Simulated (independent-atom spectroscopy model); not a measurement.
# La₂Bi₂S₄OF: neutron scattering length density

Material: La₂Bi₂S₄OF, density 6.424 g/cm³ (from a DFT-relaxed cell). Computed from tabulated neutron scattering lengths and cross sections; absorption goes as the wavelength, and magnetic scattering is left out.

Wavelength 2.36 Å.

- Scattering length density: 2.54 × 10⁻⁶ Å⁻²
- Critical q: 0.0113 Å⁻¹
- Absorption coefficient: 0.119 cm⁻¹
- Incoherent coefficient: 0.0104 cm⁻¹
- N × coherent cross section (no crystal structure): 0.215 cm⁻¹
- 1/e length, absorption and incoherent: 77.3 mm
- X-ray scattering length density at Cu Kα (rₑNΣf₁, Henke): 44.7 × 10⁻⁶ Å⁻²
